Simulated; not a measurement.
GeSe2 in space group P2_1/c (No. 14; Ge on 4e, Se on 4e, Se on 4e), DFT-PBEsol with PAW potentials, all energies at zero smearing, with the estimated change up to a 700 eV cutoff added, with one set of potentials and settings (totals compare only within such a set). Cell of 12 atoms (4 Ge, 8 Se): -60408.572 eV.

| element | reference phase | E (eV/atom) |
|---|---|---|
| Ge | Fd-3m, 2 atoms in the cell | -4253.5039 |
| Se | P3_121, 3 atoms in the cell | -5424.2168 |

Formation energy per atom, worked out: (-60408.572 − 4×(-4253.5039) − 8×(-5424.2168))/12 = -0.068 eV/atom (-7 kJ per mol of atoms), at 0 K, without zero-point energy or fitted corrections.

The cell is a constructed one: a structure type filled with these elements; the Crystallography Open Database copy checked does not list it. Whether it is the stable phase at ambient conditions was not checked. The PBEsol relaxation kept the symmetry of its start; whether a distortion lowers the energy is not shown. The volume moved by 17 % from the start of the relaxation. The references are the lowest solids computed at this level, not always the standard phases.

Potentials: the earlier of the program's two PAW sets. The files were generated under PBE; for other functionals the program regenerates the frozen cores, and for LDA and PBEsol the local potential too.
